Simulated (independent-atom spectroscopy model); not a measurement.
# Sb₂Pt: ion backscattering

Material: Sb₂Pt, density 10.908 g/cm³ (from a cell in the Crystallography Open Database). Simulated ion backscattering from a thin film (Rutherford cross sections with L'Ecuyer screening, mean atomic weights, no energy loss or resonances); ideal resolution, and atoms about as light as the ion give no peak.

Conditions: 0.1 MeV ¹H ions, scattering angle 170°.

```
energy (keV)  assignment  relative intensity  kinematic factor  cross section (b/sr)
        96.8          Sb                92.7            0.9677                   310
        98.0          Pt               100.0            0.9797                   669
```

Q: How do the shares of the listed intensity compare with the atomic fractions?

A: Pt: 51.9 % of the intensity, 33.3 % of the atoms; Sb: 48.1 % of the intensity, 66.7 % of the atoms. The Rutherford cross section grows roughly as Z².
